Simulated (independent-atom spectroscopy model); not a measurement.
Calculated for a thin film: kinematic factor at the mean atomic weight, Rutherford cross section in the laboratory frame with L'Ecuyer screening, area = atoms × cross section. Energy loss, isotope splitting and nuclear resonances are left out, resolution is ideal, and atoms about as light as the ion give no peak. Conditions: 1 MeV ⁴He ions, scattering angle 120°.

Q: Every element of the compound shows at least one peak. Which elements are present, and in what ratio?

| energy (keV) | relative intensity |
| --- | --- |
| 712 | 100.0 |
| 778 | 42.1 |

In this model the signal per atom, relative to the largest, is 0.594 for the peak at 712, 1.00 for the peak at 778.

A: TiCl₄. Assignments: 712 Cl, 778 Ti. Intensity over signal per atom gives Cl 100.0/0.594 ≈ 170, Ti 42.1/1.00 ≈ 42, in the ratio 4 : 1.
